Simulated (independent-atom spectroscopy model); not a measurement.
Angle-resolved photoemission from 0.59 nm Ir on SrTiO₃

Model calculation of the angle-resolved photoelectron peak ratio of a uniform film on a substrate, with effective attenuation lengths from TPP-2M inelastic mean free paths (nominal band gaps) corrected for elastic scattering by the single-scattering albedo, Dirac-Hartree-Slater cross sections, magic-angle geometry in the dipole approximation. Angles are from the surface normal. Film Ir (22.11 g/cm³) on SrTiO₃ (5.12 g/cm³), photon energy 1253.6 eV, peaks Ir 4d5/2 (film) and O 1s (substrate).

Attenuation lengths: 0.856 nm for the film peak in the film, 0.703 nm for the substrate peak in the film and 1.25 nm in the substrate.

The ratio is R = R∞·[1 − exp(−d/(L_f cos θ))]/exp(−d/(L_s cos θ)), with L_f and L_s the first two lengths and R∞ = 2.940 the ratio of the bulk signals, which holds the third.

```csv
emission angle (°),film/substrate ratio
0,3.39
10,3.47
20,3.73
30,4.25
40,5.22
45,6.00
50,7.13
55,8.88
```
